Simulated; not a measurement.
A starting guess for Li:

```yaml
crystal:
  lattice:
    - [-1.74500, 1.74500, 1.74500]
    - [1.74500, -1.74500, 1.74500]
    - [1.74500, 1.74500, -1.74500]
  atoms:
    - { symbol: Li, position: [0.00000, 0.00000, 0.00000] }
```

Q: What pressure does plane-wave PAW PBE+D3(BJ) find here?

A: -1.8 GPa.

Q: Cell and atoms are relaxed under the start's symmetry. What changes?

A: The volume shrinks by 13.8 % and the energy changes by -19 meV/atom; space group Im-3m. Structure at the end of this first relaxation, on a 13×13×13 k-mesh:
```yaml
crystal:
  lattice:
    - [-1.66088, 1.66088, 1.66088]
    - [1.66088, -1.66088, 1.66088]
    - [1.66088, 1.66088, -1.66088]
  atoms:
    - { symbol: Li, position: [0.00000, 0.00000, 0.00000] }
```

The cell was relaxed with PBE+D3(BJ) under the symmetry of its start. The pairwise dispersion correction was not fitted to metals.

Potentials: the later of the program's two PAW sets.
